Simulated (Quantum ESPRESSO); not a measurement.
# Electric field gradients in BaHI (changed cell)

```xyz
6
Lattice="4.7758 0.0000 0.0000 0.0000 4.7758 0.0000 0.0000 0.0000 7.8002" Properties=species:S:1:pos:R:3 pbc="T T T"
Ba     2.3879     0.0000     6.4500
Ba     0.0000     2.3879     1.3502
H      2.3879     2.3879     0.0000
H      0.0000     0.0000     0.0000
I      0.0000     2.3879     5.1048
I      2.3879     0.0000     2.6954
```
The cell was made here from a computed Materials Project entry: I5 and its equivalents moved by 0.04 Å along (0.00, 0.00, -1.00), space group kept. The parent is BaHI in P4/nmm; whether this form has been observed was not checked. Stability against distortions was not tested.

Convention: |Vzz| is the largest principal value, η_Q = (Vxx − Vyy)/Vzz, |C_Q| = |eQVzz/h|. Cores are frozen. Ba, I had no test against all-electron runs. Spin–orbit coupling is left out, a limit on Ba, I.

Quadrupole moments taken as inputs (sizes, barn, from the tables of PySCF and pymatgen): ¹³⁷Ba 0.245, ²H 0.00286, ¹²⁷I 0.696.

What do the calculations give at each independent site (field gradients by PBE PAW (JTH datasets; density from pw.x of a modified build of Quantum ESPRESSO, gradients reconstructed from it by a script), 30 Ha, k-mesh 5×5×3 through Γ)?


| site | site symmetry | Vzz (a.u.) | η_Q | ∣C_Q∣ (MHz) |
|---|---|---|---|---|
| Ba (atoms 1, 2) | 4mm | 0.415 | 0.00 | 23.9 (¹³⁷Ba) |
| H (atoms 3, 4) | -4m2 | under 0.02 | – | under 0.013 (²H) |
| I (atoms 5, 6) | 4mm | 0.169 | 0.00 | 27.6 (¹²⁷I) |
